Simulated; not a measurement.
# Computed properties of Mg$_{2}$BeN$_{2}$

Mg2BeN2:
```xyz
5
Lattice="-1.5559 1.5559 5.4907 1.5559 -1.5559 5.4907 1.5559 1.5559 -5.4907" Properties=species:S:1:pos:R:3 pbc="T T T"
Mg     0.0000     0.0000     7.2928
Mg     0.0000     0.0000     3.6886
Be     0.0000     0.0000     0.0000
N      0.0000     0.0000     9.4498
N      0.0000     0.0000     1.5316
```

Space group I4/mmm (No. 139); conventional cell a = 3.112 Å, b = 3.112 Å, c = 10.981 Å, α = 90.00°, β = 90.00°, γ = 90.00°.

Method: DFT-PBEsol with PAW potentials. The cell and atoms are relaxed at this level. Other levels are named where they apply.

Cell and energy:

| Item | Result |
|---|---|
| Volume per atom | 10.63 Å³ |
| Density | 2.67 g/cm³ |
| Formation energy from the elements (no fitted shifts) | -0.82 eV/atom |

Electronic structure:

| Quantity | Value |
|---|---|
| Band gap | 0.94 eV (indirect) |
| Valence-band maximum | on the M–S line, 46 % of the way from M |
| Conduction-band minimum | at Γ |
| Smallest direct gap on the standard path | 1.57 eV |
| Electron effective mass | 0.17, 0.17, 0.28 mₑ (principal values) |
| HSE06 gap on the PBEsol cell | 1.96 eV |

Mechanics:

| Property | Value |
|---|---|
| Bulk modulus (Birch–Murnaghan fit) | 120 GPa |
| Pressure derivative B′ | 4.1 |
| Elastic constants (relaxed ions, GPa) | C11 = 270, C12 = 23.0, C13 = 40.6, C33 = 365, C44 = 30.6, C66 = 54.4 |
| Mechanical stability | stable (all eigenvalues of C positive) |
| Hill bulk and shear moduli | 122 and 63.5 GPa |
| Young's modulus | 162 GPa |
| Poisson's ratio | 0.28 |
| Debye temperature from the elastic constants | 735 K |

Dielectric response:

| Quantity | Result |
|---|---|
| Electronic dielectric constant ε∞ (DFPT) | 5.59 (xx = yy), 5.90 (zz) |
| Static dielectric constant ε0 (ions relaxed, cell fixed) | 13.6 (xx = yy), 10.1 (zz) |
| Born charges (a third of the trace) | Mg +2.02, Be +1.01, N -2.53 e |

Phonons:

| Property | Value |
|---|---|
| Highest zone-centre frequency (without LO–TO term) | 1257 cm⁻¹ |
| Zone-centre stability | no imaginary mode at Γ |

The start of the workflow was typed in or built on a structure type; neither database checked (COD, Materials Project) lists it. Its standing as an ambient phase is unchecked. The PBEsol relaxation kept the symmetry of its start. The references are the lowest solids computed at this level, not always the standard phases (solids in place of the gases).

Potentials: the earlier of the program's two PAW sets. The files were generated under PBE; for other functionals the program regenerates the frozen cores, and for LDA and PBEsol the local potential too.
